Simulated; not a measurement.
## What U does to MnCo (Pm-3m)

Geometry: a structure from the Materials Project; nothing is relaxed.

Common settings: PBE, 13×13×13 k mesh, Fermi–Dirac smearing of 0.1 eV. PAW means the program on its default frozen-core files; LAPW is all-electron LAPW. Site moments are integrated in spheres about the atoms, whose radii differ between the methods.

Input of the first run:

```yaml
crystal:
  lattice:
    - [2.8536, 0.0, 0.0]
    - [0.0, 2.8536, 0.0]
    - [0.0, 0.0, 2.8536]
  atoms:
    - { symbol: Mn, position: [0.0, 0.0, 0.0], spin: 4.0 }
    - { symbol: Co, position: [0.5, 0.5, 0.5], spin: 2.0 }
magnetization:
  spin_polarized: true
kpoints:
  mp_grid: { grid: [13, 13, 13] }
scf:
  occupations: { method: fermi_dirac, width: 0.1 }
hamiltonian:
  xc: pbe
  pseudopotentials: { kind: paw }
output:
  forces: true
  stress: true
  eigenvalues: true
  hubbard: { sites: [{ species: Mn, l: d }, { species: Co, l: d }] }
  populations: true
```

Command: `dft run input.yaml --threads 1 --pin off --max-ram 3072MiB --backend cpu --events-out ev --progress --plain --runs-dir out`

The input for «U = 6 eV on Co d and Mn d» by LAPW differs from it in these lines, output keys apart:

```diff
-  pseudopotentials: { kind: paw }
+  pseudopotentials: { kind: all_electron, lapw: { basis_error: 0.001 } }
+  hubbard:
+    sites: [{ species: Co, l: d, u_eff: 6 }, { species: Mn, l: d, u_eff: 6 }]
```

U is Dudarev's effective value on Löwdin-orthogonalised free-atom orbitals with fully localised double counting, unless a row says otherwise (a row with U and J takes Liechtenstein's form); the search for lower states is left at its default. Gaps are Kohn–Sham gaps on the k mesh over both spins.

Without U, PAW counts the shell on its file's own orbitals, so that entry can be offset from the others.

```csv
run,largest site moment PAW (μB),largest site moment LAPW (μB),gap PAW (eV),gap LAPW (eV),Co d electrons PAW,electrons LAPW,P PAW (GPa),P LAPW (GPa)
no U,2.75,2.82,metal,metal,7.88,7.86,0.0,-0.1
U = 3 eV on Co d and Mn d,3.57,3.66,metal,metal,8.02,8.01,23.1,23.4
U = 6 eV on Co d and Mn d,3.98,4.08,metal,metal,7.93,7.93,52.9,53.1
U = 8 eV on Co d,2.59,2.65,metal,metal,7.77,7.77,23.4,23.4
```

Problem. Give the eigenvalues of the occupation matrix of Co2 d for «U = 6 eV on Co d and Mn d» by PAW.

Solution. Majority spin: 0.97, 0.97, 0.97, 0.99, 0.99. Minority spin: 0.14, 0.14, 0.93, 0.93, 0.93.

None of this fixes the real material's magnetic order: only patterns that fit the cell were computed, at zero temperature, with a functional that can overstate moments.

Cost: 8 timed runs behind this (inputs of 2 atoms) took 5.2 s to 3.4 min of wall time each (median 36 s), on one thread of Intel Xeon 6975P-C (Granite Rapids). The hosts were shared with other jobs. The program was a development build.
